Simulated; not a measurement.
Hf2CF2:
```
CELL_PARAMETERS angstrom
      3.19028     0.00000     0.00000
     -1.59514     2.76286     0.00000
      0.00000     0.00000    37.00000
ATOMIC_POSITIONS crystal
  F  0.00000 0.00000 0.42706
  Hf 0.66667 0.33333 0.46533
  C  0.00000 0.00000 0.50000
  Hf 0.33333 0.66667 0.53467
  F  0.00000 0.00000 0.57294
```
Free-standing layer in the xy plane with vacuum along z and no interaction between images.

Relaxed with PBE.

Decompose the optical modes at Γ and say which are infrared and Raman allowed.

Point group -3m: 2A1g + 2A2u + 2Eg + 2Eu. Infrared: A2u, Eu. Raman: A1g, Eg.

Assign frequencies (DFPT, the unnamed program at the PBE level (PAW)).

Eg 106, A1g 170, Eu 177, Eg 183, A2u 394, A1g 421, A2u 579, Eu 630 cm⁻¹.

Space group P-3m1 (M2XT2 MXene (hcp sites)-type). The layer was typed in or built on a layer type; whether it exists free-standing was not checked. Symmetry was held in the PBE relaxation; whether a distortion lowers the energy is not shown. The run is not spin-polarised. As this level gives no gap, phonon frequencies hold no LO–TO term and depend on the k-mesh and smearing (Fermi–Dirac, 0.1 eV here). Spin–orbit coupling is left out wherever it is not named.

Potentials: the later of the program's two PAW sets.
